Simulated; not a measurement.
The relaxed structure here is a generated cell of AlNi3: the first start was made by placing the elements on the sites of a structure type, and the end was not matched to a known phase here, so it may be hypothetical. Known forms of AlNi3 include space group No. 221.

The end point of a relaxation of AlNi₃. Space group Pmma (No. 51). All values below come from PBEsol (plane waves to 420 eV, PAW, scalar-relativistic).

```cif
data_Al2Ni6
_chemical_formula_sum 'Ni6 Al2'
_space_group_name_H-M_alt 'P 1'
_space_group_IT_number 1
_cell_length_a 3.56403
_cell_length_b 3.40383
_cell_length_c 7.23132
_cell_angle_alpha 90.000
_cell_angle_beta 90.000
_cell_angle_gamma 90.000
loop_
_space_group_symop_operation_xyz
  'x, y, z'
loop_
_atom_site_label
_atom_site_type_symbol
_atom_site_fract_x
_atom_site_fract_y
_atom_site_fract_z
_atom_site_occupancy
Ni1 Ni 0.75000 0.00000 0.88061 1
Ni2 Ni 0.25000 0.00000 0.11939 1
Ni3 Ni 0.75000 0.00000 0.37406 1
Ni4 Ni 0.25000 0.50000 0.88014 1
Ni5 Ni 0.25000 0.00000 0.62594 1
Ni6 Ni 0.75000 0.50000 0.11986 1
Al1 Al 0.75000 0.50000 0.64231 1
Al2 Al 0.25000 0.50000 0.35769 1
```

```json
{
  "volume_per_atom": "10.97 Å³",
  "band_gap": "no gap (metallic)",
  "Density of states at the Fermi level": "about 0.89 states/eV/atom (0.05 eV Fermi–Dirac broadening, 13×14×7 k-mesh)",
  "shortest_distances": "Al–Ni 2.42 Å; Ni–Ni 2.43 Å; Al–Al 2.72 Å",
  "k-mesh": "13×14×7"
}
```

Band energies at high-symmetry points (eV from the Fermi level; labels of this space group; no spin-orbit coupling), from −5 eV up to 3.5 eV:

```json
[
 {"point": "Γ", "energies": "-4.41 -4.19 -4.05 -3.62 -3.55 -3.49 -3.04 -3.01 -2.60 -2.57 -2.51 -2.51 -2.16 -2.06 -1.71 -1.53 -1.51 -1.43 -1.38 -0.95 -0.66 -0.58 -0.41 -0.39 -0.36 -0.36 -0.18 -0.04 0.18 0.22 0.42 0.45 1.53"},
 {"point": "X", "energies": "-4.62 -4.62 -3.33 -3.33 -2.95 -2.95 -2.78 -2.78 -2.62 -2.62 -2.51 -2.51 -2.42 -2.42 -1.67 -1.67 -1.46 -1.46 -1.40 -1.40 -1.31 -1.31 -0.98 -0.98 -0.95 -0.95 -0.36 -0.36 -0.18 -0.18 0.81 0.81"},
 {"point": "S", "energies": "-4.67 -4.67 -4.61 -4.61 -3.98 -3.98 -2.81 -2.81 -2.41 -2.41 -2.37 -2.37 -2.26 -2.26 -1.88 -1.88 -1.67 -1.67 -1.56 -1.56 -1.39 -1.39 -1.33 -1.33 -1.19 -1.19 -0.99 -0.99 -0.49 -0.49 -0.32 -0.32 0.54 0.54 0.63 0.63"},
 {"point": "Y", "energies": "-4.73 -4.23 -3.50 -3.35 -3.17 -3.02 -2.91 -2.84 -2.76 -2.66 -2.52 -2.41 -2.25 -2.00 -1.61 -1.52 -1.50 -1.34 -1.34 -1.31 -1.31 -1.21 -1.11 -0.98 -0.86 -0.58 -0.49 -0.40 -0.03 0.12 0.38 0.58"},
 {"point": "Z", "energies": "-4.92 -4.13 -4.01 -3.59 -3.53 -3.52 -3.19 -3.12 -2.91 -2.71 -2.59 -1.91 -1.87 -1.82 -1.77 -1.53 -1.50 -1.49 -1.21 -1.08 -1.05 -0.89 -0.72 -0.57 -0.46 -0.45 -0.44 -0.35 -0.17 0.18 0.22 2.00 2.56 2.98 3.44"},
 {"point": "U", "energies": "-3.75 -3.75 -3.26 -3.26 -3.04 -3.04 -2.81 -2.81 -2.69 -2.69 -2.51 -2.51 -2.34 -2.34 -1.89 -1.89 -1.57 -1.57 -1.31 -1.31 -1.08 -1.08 -1.02 -1.02 -0.99 -0.99 -0.30 -0.30 -0.24 -0.24 1.74 1.74 2.57 2.57"},
 {"point": "R", "energies": "-4.72 -4.72 -4.50 -4.50 -3.62 -3.62 -3.20 -3.20 -2.83 -2.83 -2.26 -2.26 -2.17 -2.17 -1.96 -1.96 -1.86 -1.86 -1.72 -1.72 -1.46 -1.46 -1.22 -1.22 -1.03 -1.03 -0.84 -0.84 -0.47 -0.47 -0.34 -0.34 0.71 0.71 0.92 0.92"},
 {"point": "T", "energies": "-4.06 -3.74 -3.53 -3.34 -3.22 -2.98 -2.84 -2.84 -2.83 -2.82 -2.69 -2.45 -2.11 -2.02 -1.62 -1.49 -1.40 -1.31 -1.30 -1.25 -1.20 -1.07 -1.05 -0.85 -0.76 -0.54 -0.52 -0.51 -0.48 -0.41 1.47 1.87 2.63 3.21"}
]
```

No spin polarisation in the result. A magnetic state may lie lower.

It was reached from a disturbed copy of a P6/mmm (No. 191) cell (AFLOW prototype A3B_hP4_191_bc_a (as in Li3N)), against which it lies -1.16 eV/atom.
